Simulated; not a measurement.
Mo2CTe2:
```yaml
crystal:
  lattice:
    - [3.27106, 0.00000, 0.00000]
    - [-1.63553, 2.83282, 0.00000]
    - [0.00000, 0.00000, 39.00000]
  atoms:
    - { symbol: Te, position: [0.00000, 0.00000, 0.41813] }
    - { symbol: Mo, position: [0.66667, 0.33333, 0.47076] }
    - { symbol: C, position: [0.00000, 0.00000, 0.50000] }
    - { symbol: Mo, position: [0.33333, 0.66667, 0.52924] }
    - { symbol: Te, position: [0.00000, 0.00000, 0.58187] }
```
The layer is periodic in x and y and isolated along z.

Relaxed with PBE.

Question: All from plane-wave PAW PBE, unless another level is named. Give the dynamical stability at Γ.

Answer: no clearly imaginary mode.

Question: Give the highest zone-centre frequency.

Answer: 14.72 THz.

Space group P-3m1 (M2XT2 MXene (hcp sites)-type). The layer was typed in or built on a layer type; whether it exists free-standing was not checked. The PBE relaxation kept the symmetry of its start. No spin polarisation was allowed. As this level gives no gap, phonon frequencies hold no LO–TO term and depend on the k-mesh and smearing (Fermi–Dirac, 0.1 eV here). Spin–orbit coupling is left out wherever it is not named.

Potentials: the later of the program's two PAW sets.
